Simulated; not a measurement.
Consider the following.

Mg₂Ge:
```yaml
crystal:
  lattice:
    - [0.00000, 3.18430, 3.18430]
    - [3.18430, 0.00000, 3.18430]
    - [3.18430, 3.18430, 0.00000]
  atoms:
    - { symbol: Mg, position: [0.75000, 0.75000, 0.75000] }
    - { symbol: Mg, position: [0.25000, 0.25000, 0.25000] }
    - { symbol: Ge, position: [0.00000, 0.00000, 0.00000] }
```

This is the r²SCAN-relaxed structure.

**Question.** All from r²SCAN (plane waves, PAW), unless another level is named. Give the smallest direct gap on the standard path.

**Answer.** 1.66 eV.

**Question.** What about the band gap?

**Answer.** 0.44 eV (indirect).

**Question.** Predict the conduction-band minimum.

**Answer.** at X (3 equivalent valleys).

**Question.** Next, the valence-band maximum?

**Answer.** at Γ.

Space group Fm-3m (anti-fluorite). The cell was relaxed with r²SCAN under the symmetry of its start. Spin–orbit coupling is left out wherever it is not named.

Potentials: the earlier of the program's two PAW sets.
